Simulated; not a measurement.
# BiBrO, relaxation

The input file (plane waves):

```yaml
crystal:
  lattice:
    - [3.964111, 0.0, 0.0]
    - [0.0, 3.964111, 0.0]
    - [0.0, 0.0, 8.729844]
  atoms:
    - { symbol: Bi, position: [0.0, 0.5, 0.135] }
    - { symbol: Bi, position: [0.5, 0.0, 0.865] }
    - { symbol: O, position: [0.0, 0.0, 0.0] }
    - { symbol: O, position: [0.5, 0.5, 0.0] }
    - { symbol: Br, position: [0.0, 0.5, 0.66] }
    - { symbol: Br, position: [0.5, 0.0, 0.34] }
  symmetry: { tolerance: 0.0003 }
kpoints:
  mp_grid: { grid: [7, 7, 3], shift: [0, 0, 0] }
magnetization:
  spin_polarized: false
scf:
  occupations: { method: fermi_dirac }
  lower_state_search: "off"
hamiltonian:
  pseudopotentials: { kind: paw }
  xc: r2scan
basis:
  ecutwfc: 500
  fft_grid_basis: typed
relax:
  max_steps: 60
  cell: { p_target: 0.0 }
  f_tol: 0.03
output:
  forces: true
  stress: true
  eigenvalues: true
  bader: true
  populations: true
  elf: true
  write_potential: true
  volumetric_format: npy
  dos:
    e_range: [-12, 8]
    de: 0.05
    projected: { site_lists: { Bi: [Bi], Br: [Br], O: [O] } }
  write_density: true
checkpoint:
  read: saved_state
```

Run with:

```bash
dft run input.yaml --threads 2 --pin off --max-ram 2560MiB --backend cpu --events-out ev --progress --plain --runs-dir out
```

Origin of the cell: a known structure type with other elements, at an estimated volume, so it need not be a known compound.

The smearing width isn't typed, so it takes its default of 0.1 eV.

The saved state is a converged single point of the same cell.

Steps («new basis» is an SCF on plane waves selected anew at the same cell):

```tsv
step	ΔF (meV/atom)	max force component (eV/Å)	P (GPa)	volume (Å³)	SCF iterations	step was
1	0.0	1.392	-0.98	137.18	6	accepted
2	4.8	1.908	0.27	128.45	7	rejected
3	-33.8	0.029	-0.55	132.54	10	accepted
4	-34.4	0.049	-0.13	131.45	6	accepted
5	-34.4	0.008	-0.01	131.44	6	accepted
6	-34.2	0.007	-0.01	131.44	6	new basis
```

The starting structure.

Space group P4/nmm (No. 129); the run's cell has a = 3.964 Å, b = 3.964 Å, c = 8.730 Å, α = 90.00°, β = 90.00°, γ = 90.00°. Shortest distances: Bi–O 2.31 Å, O–O 2.80 Å, Bi–Br 3.33 Å, Br–O 3.57 Å.

After:

Space group P4/nmm (No. 129); the run's cell has a = 3.926 Å, b = 3.926 Å, c = 8.528 Å, α = 90.00°, β = 90.00°, γ = 90.00°. Shortest distances: Bi–O 2.33 Å, O–O 2.78 Å, Bi–Br 3.19 Å, Br–O 3.44 Å.

```yaml
crystal:
  lattice:
    - [3.92588, 0.00000, 0.00000]
    - [0.00000, 3.92588, 0.00000]
    - [0.00000, 0.00000, 8.52840]
  atoms:
    - { symbol: Bi, position: [0.00000, 0.50000, 0.14623] }
    - { symbol: Bi, position: [0.50000, 0.00000, 0.85377] }
    - { symbol: O, position: [0.00000, 0.00000, 0.00000] }
    - { symbol: O, position: [0.50000, 0.50000, 0.00000] }
    - { symbol: Br, position: [0.00000, 0.50000, 0.66832] }
    - { symbol: Br, position: [0.50000, 0.00000, 0.33168] }
```

```
Free energy lowered by  : 34.2 meV/atom
Volume change           : -4.18 %
Final pressure          : -0.01 GPa
Relaxation steps listed : 6
```

Caveats: no spin-orbit coupling, though heavy elements are present; the relaxation held the start's symmetry, so the end may be a saddle point.

The run took 68 s of wall time on 2 CPU thread(s) of a shared host, from a saved density.
